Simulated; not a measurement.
Bi₂H₃NSe₃ in space group P3m1 (No. 156; Pearson symbol hP9) under volume change, PBE+D3(BJ) (plane waves, PAW), shape and atoms relaxed at each volume.

```
V (Å³/atom)  E − E(relaxed) (meV/atom)  P (GPa)  gap on the k-mesh (eV)
-----------  -------------------------  -------  ----------------------
18.523                             [?]      [?]                     [?]
19.134                             5.8     1.68                    0.55
19.744                             1.3     0.71                    0.59
20.355                             0.0     0.00                    0.64
20.965                             [?]      [?]                     [?]
21.576                             3.6    -0.84                    0.75
22.187                             7.0    -1.04                    0.81
```

Fill in the missing entries.


- 20.965, E − E(relaxed) (meV/atom): 1.0
- 20.965, P (GPa): -0.50
- 20.965, gap on the k-mesh (eV): 0.69
- 18.523, E − E(relaxed) (meV/atom): 14.4
- 18.523, P (GPa): 2.94
- 18.523, gap on the k-mesh (eV): 0.53

What does a third-order Birch–Murnaghan fit give for V₀, B₀ and B′?

V₀ = 20.36 Å³/atom, B₀ = 19.7 GPa, B′ = 10.3.

How does the gap respond to pressure near equilibrium?

dE_g/d ln V ≈ 1.6 eV, so dE_g/dP = −(dE_g/d ln V)/B₀ ≈ -83 meV/GPa (for the gap sampled on this mesh).

A made-up cell: Bi₂Se₃ layers (one layer a period) intercalated with ammonia, one NH₃ molecule a cell; neither database checked (COD, Materials Project) lists it. Whether it is the stable phase at ambient conditions was not checked. The PBE+D3(BJ) relaxation kept the symmetry of its start. At this level the phase is dynamically unstable (imaginary phonons). Scalar-relativistic: spin–orbit coupling is off unless named, which matters more the heavier the elements.

Potentials: the later of the program's two PAW sets.
